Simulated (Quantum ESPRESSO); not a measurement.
## Band energies of Cd$_{2}$TeS

```
Cd2TeS
1.0
    4.34811     0.00000     0.00000
   -2.17406     3.76558     0.00000
    0.00000     0.00000     7.13971
S Cd Te
1 2 1
Direct
  0.66667   0.33333   0.11976
  0.66667   0.33333   0.47206
  0.00000   0.00000   0.02518
  0.00000   0.00000   0.63100
```

PBE (stringent potentials; pw.x of Quantum ESPRESSO, ONCV potentials, scalar-relativistic); path ΓMKΓALHA,LM,KH; energies in eV from the valence-band maximum.

```
k (1/Å)  point  band 31  band 32  band 33  band 34  band 35  band 36  band 37  band 38
-------  -----  -------  -------  -------  -------  -------  -------  -------  -------
0.00         Γ    -1.70    -1.70    -0.74     0.00     0.00     0.10     2.22     4.99
0.48              -3.49    -2.64    -2.30    -1.25    -0.61     1.92     3.02     4.45
0.83         M    -4.13    -3.21    -2.63    -1.89    -0.94     2.30     2.79     4.00
0.95              -4.13    -3.21    -2.74    -1.92    -1.15     2.49     3.05     3.98
1.32         K    -4.19    -3.67    -2.65    -2.20    -2.11     3.36     3.50     4.25
1.53              -3.99    -3.33    -2.90    -1.94    -1.73     3.12     3.63     4.16
1.96              -2.82    -2.13    -1.64    -0.95    -0.43     1.39     3.31     4.36
2.28         Γ    -1.70    -1.70    -0.74     0.00     0.00     0.10     2.22     4.99
2.50              -1.81    -1.67    -1.67    -0.05    -0.05     0.91     2.45     4.73
2.72         A    -3.13    -1.63    -1.63    -0.11    -0.11     1.34     2.73     4.40
2.93              -3.27    -1.89    -1.77    -0.83    -0.30     1.83     3.22     4.20
3.45              -4.46    -2.45    -2.23    -1.63    -1.15     2.15     2.51     3.79
3.55         L    -4.57    -2.48    -2.22    -1.61    -1.19     2.10     2.48     3.78
3.84              -4.49    -3.09    -2.32    -1.92    -1.39     2.69     3.02     4.19
4.04         H    -4.47    -3.36    -2.57    -1.99    -1.33     2.90     3.17     4.38
4.32              -4.18    -2.90    -2.18    -1.84    -1.50     2.90     3.11     4.12
4.71              -3.33    -1.99    -1.91    -1.20    -0.52     2.17     3.36     4.13
5.00         A    -3.13    -1.63    -1.63    -0.11    -0.11     1.34     2.73     4.40
5.00         L    -4.57    -2.48    -2.22    -1.61    -1.19     2.10     2.48     3.78
5.11              -4.50    -2.50    -2.42    -1.58    -1.15     2.01     2.63     3.85
5.44         M    -4.13    -3.21    -2.63    -1.89    -0.94     2.30     2.79     4.00
5.44         K    -4.19    -3.67    -2.65    -2.20    -2.11     3.36     3.50     4.25
5.88         H    -4.47    -3.36    -2.57    -1.99    -1.33     2.90     3.17     4.38
```

The PBE gap is direct, 0.10 eV at Γ.

Spin-orbit coupling is left out, which matters for elements this heavy: edges can move by tenths of an eV. So small a PBE gap in heavy elements may be inverted, where one-shot corrections to single bands mislead.

Geometry relaxed with PBEsol.

The structure is a Materials Project entry; no match was found in the copy of COD used, and its stability was not checked.
